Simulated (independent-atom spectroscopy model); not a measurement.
Ion backscattering of La₄PrCo₁₀P₁₀

Material: La₄PrCo₁₀P₁₀, density 6.626 g/cm³ (from a DFT-relaxed cell). Calculated for a thin film: kinematic factor at the mean atomic weight, Rutherford cross section in the laboratory frame with L'Ecuyer screening, area = atoms × cross section. Energy loss, isotope splitting and nuclear resonances are left out, resolution is ideal, and atoms about as light as the ion give no peak.

Conditions: 3 MeV ⁷Li ions, scattering angle 165°.

| energy (keV) | assignment | relative intensity | kinematic factor | cross section (b/sr) |
| --- | --- | --- | --- | --- |
| 1212 | P | 15.9 | 0.4039 | 0.272 |
| 1874 | Co | 55.2 | 0.6248 | 0.947 |
| 2459 | La | 100.0 | 0.8197 | 4.29 |
| 2466 | Pr | 26.8 | 0.8221 | 4.59 |
